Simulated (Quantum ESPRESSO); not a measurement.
LiY(BH4)4, space group P-42m (No. 111):

```yaml
crystal:
  lattice:
    - [6.27920, 0.00000, 0.00000]
    - [0.00000, 6.27920, 0.00000]
    - [0.00000, 0.00000, 6.33325]
  atoms:
    - { symbol: Li, position: [0.00000, 0.00000, 0.50000] }
    - { symbol: Y, position: [0.50000, 0.50000, 0.50000] }
    - { symbol: B, position: [0.74462, 0.74462, 0.30937] }
    - { symbol: B, position: [0.74462, 0.25538, 0.69063] }
    - { symbol: B, position: [0.25538, 0.25538, 0.30937] }
    - { symbol: B, position: [0.25538, 0.74462, 0.69063] }
    - { symbol: H, position: [0.76097, 0.76097, 0.50367] }
    - { symbol: H, position: [0.76097, 0.23903, 0.49633] }
    - { symbol: H, position: [0.23903, 0.23903, 0.50367] }
    - { symbol: H, position: [0.23903, 0.76097, 0.49633] }
    - { symbol: H, position: [0.86331, 0.86331, 0.21562] }
    - { symbol: H, position: [0.86331, 0.13669, 0.78438] }
    - { symbol: H, position: [0.13669, 0.13669, 0.21562] }
    - { symbol: H, position: [0.13669, 0.86331, 0.78438] }
    - { symbol: H, position: [0.78834, 0.55493, 0.26859] }
    - { symbol: H, position: [0.55493, 0.21166, 0.73141] }
    - { symbol: H, position: [0.21166, 0.44507, 0.26859] }
    - { symbol: H, position: [0.44507, 0.78834, 0.73141] }
    - { symbol: H, position: [0.78834, 0.44507, 0.73141] }
    - { symbol: H, position: [0.55493, 0.78834, 0.26859] }
    - { symbol: H, position: [0.21166, 0.55493, 0.73141] }
    - { symbol: H, position: [0.44507, 0.21166, 0.26859] }
```
The cell was made here from a computed Materials Project entry: H15 and its equivalents moved by 0.04 Å along (0.95, -0.09, 0.30), space group kept. The parent is LiY(BH4)4 in P-42m; whether this form has been observed was not checked. Stability against distortions was not tested. The layers lie 2.7 Å apart; this gap hangs on dispersion, and neither it nor the stacking was checked against the measured crystal. The run has no spin polarisation.

```json
[
 {"site": "Li", "Wyckoff letter": "c", "site symmetry": "-42m"},
 {"site": "Y", "Wyckoff letter": "b", "site symmetry": "-42m"},
 {"site": "B", "Wyckoff letter": "n", "site symmetry": "m"},
 {"site": "H1", "Wyckoff letter": "n", "site symmetry": "m"},
 {"site": "H2", "Wyckoff letter": "n", "site symmetry": "m"},
 {"site": "H3", "Wyckoff letter": "o", "site symmetry": "1"}
]
```

Cores are frozen. Against all-electron runs on small test molecules, this scheme's |Vzz| missed by +19 % on B, −3 to +1 % on H. Y had no test against all-electron runs.

Task: Where does symmetry force the field gradient to vanish or to be axial, and what does the PAW reconstruction of the field gradient on a scalar-relativistic PBE ground state (a modified build of Quantum ESPRESSO, JTH datasets) give?

Result: 
```json
[
 {"site": "Li", "by symmetry": "axial, η = 0 (an axis of order 3 or more)", "Vzz (a.u.)": "under 0.02", "η_Q": "–"},
 {"site": "Y", "by symmetry": "axial, η = 0 (an axis of order 3 or more)", "Vzz (a.u.)": "0.494", "η_Q": "0.00"},
 {"site": "B", "by symmetry": "η is free", "Vzz (a.u.)": "-0.083", "η_Q": "0.57"},
 {"site": "H1", "by symmetry": "η is free", "Vzz (a.u.)": "0.158", "η_Q": "0.34"},
 {"site": "H2", "by symmetry": "η is free", "Vzz (a.u.)": "0.188", "η_Q": "0.08"},
 {"site": "H3", "by symmetry": "η is free", "Vzz (a.u.)": "0.153", "η_Q": "0.17"}
]
```
